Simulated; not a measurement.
**Th3Re (antiAuCu3 structure)**

Level of theory: DFT, LDA, scalar-relativistic, no spin polarisation; plane waves to 420 eV with PAW datasets, 8×8×8 k-mesh, Gaussian smearing of 0.05 eV; PAW files: the program's generated set soft_2.

```
Th Re
1.0
     4.64121    0.00000    0.00000
     0.00000    4.64121    0.00000
     0.00000    0.00000    4.64121
Th Re
3 1
Direct
  0.00000 0.50000 0.50000
  0.50000 0.50000 0.00000
  0.50000 0.00000 0.50000
  0.00000 0.00000 0.00000
```

The structure was built from a prototype; whether the compound forms in it isn't claimed.

The cell has space group Pm-3m (read at 0.01 Å). In it the stress is -0.11, -0.11, -0.11, 0.00, 0.00, 0.00 GPa and the largest force component 0.000 eV/Å. Each change below starts from this cell, without further relaxation. Stress is in GPa, positive in compression, in the order xx, yy, zz, yz, xz, xy; energies are counted from the cell above and are free energies with the smearing's entropy, which match forces and stress in a metal.

**Question.** What happens when atom 4 (Re) is moved by 0.20 Å along x?

**Answer.** The energy changes by -26.0 meV per cell, and the force on it along the shift is 0.235 eV/Å (−F/u = -1.17 eV/Å²). Stress: 0.67, 0.18, 0.18, 0.00, 0.00, 0.00.
| atom | Fx (eV/Å) | Fy | Fz |
| --- | --- | --- | --- |
| Th1 | -0.473 | 0.000 | 0.000 |
| Th2 | 0.119 | 0.000 | 0.000 |
| Th3 | 0.119 | 0.000 | 0.000 |
| Re4 | 0.235 | 0.000 | 0.000 |

**Question.** What stress follows from an engineering strain of 3 % in yy, atoms carried along?

**Answer.** -3.30, -2.14, -3.30, 0.00, 0.00, 0.00 GPa; the energy changes by 20.3 meV per cell.
The stress across the strain changes more than along it (C12 over C11 with clamped atoms), which a stable cubic crystal can't show: the cell is unstable or the mesh too coarse.
The change of the stress over the strain gives a clamped-atom stiffness of about 68 GPa for this component, a secant value that lies under the elastic constant in tension and over it in compression, by several per cent for each per cent of strain.
In a harmonic crystal the energy would rise by V(½Cε² − σ₀ε), with σ₀ the stress of the unstrained cell, = 21.1 meV, close to the run's value; the rest is anharmonic or numerical.

Spin–orbit coupling, which matters for such heavy elements, is left out. A displaced or strained copy of the relaxed cell lay 6.5 meV/atom lower, so the structure isn't a true minimum at this level.

Time and hardware: 3 timed runs behind this (LDA single point; inputs of 4 atoms) took 8.5 to 13 s of wall time each, on 4 threads (processor not recorded). The program was a development build.
